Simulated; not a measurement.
GaP:
```
CELL_PARAMETERS angstrom
      0.00000     2.72569     2.72569
      2.72569     0.00000     2.72569
      2.72569     2.72569     0.00000
ATOMIC_POSITIONS crystal
  P  0.75000 0.75000 0.75000
  Ga 0.00000 0.00000 0.00000
```

Relaxed with r²SCAN.

**Question.** Give charges and volumes of the independent atoms from Bader basins, r²SCAN in a plane-wave PAW code.

**Answer.** 

| atom | Bader charge (e) | Bader volume (Å³) |
|---|---|---|
| P1 | -0.91 | 25.7 |
| Ga2 | +0.91 | 14.8 |

Space group F-43m (zinc blende). Symmetry was held in the r²SCAN relaxation. Scalar-relativistic: spin–orbit coupling is off unless named, which matters more the heavier the elements.

Potentials: the later of the program's two PAW sets.
